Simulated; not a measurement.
# Al2C and its competing phases

Method: DFT PBE, scalar-relativistic, plane waves, PAW. Settings: cutoff 420 eV, Γ-centred meshes spaced at most about 0.3 Å⁻¹, and about 0.25 Å⁻¹ or finer for metals (2π included), Gaussian smearing. No spin polarisation.

Formation energies are uncorrected and refer to the elements' standard structures at the same level.

These are static total energies at zero pressure. The reference form of C is held partly by dispersion forces, which this level lacks.

The competitors are the elements and 1 reference phase of this chemical system (from databases or known types: Al4C3), relaxed at the same level; other known phases may be missing.

The candidate was reached from: NiTe2 type (P-3m1).

```yaml
crystal:
  lattice:
    - [3.09462, 0.00000, 0.00000]
    - [-1.54731, 2.68002, 0.00000]
    - [0.00000, 0.00000, 4.49310]
  atoms:
    - { symbol: Al, position: [0.33333, 0.66667, 0.23249] }
    - { symbol: Al, position: [0.66667, 0.33333, 0.76751] }
    - { symbol: C, position: [0.00000, 0.00000, 0.00000] }
```

Task: Where does it stand against these competitors?

Result: Not stable. Its formation energy is 0.016 eV/atom. The lowest competing mixture at this composition is this:

| phase | space group | source | share of atoms | ΔE_f (eV/atom) |
| --- | --- | --- | --- | --- |
| Al | - | element | 0.2222 | 0.000 |
| Al4C3 | R-3m (No. 166) | COD | 0.7778 | -0.089 |

The mixture lies at -0.069 eV/atom, and the candidate lies 85 meV/atom above it (86 meV/atom from unrounded values). The candidate matches no cell in the subsets of the Crystallography Open Database and the Materials Project at hand. It is metastable at best. Checks: no imaginary mode on a 3×3×2 q mesh. It has the anti-cadmium iodide type.
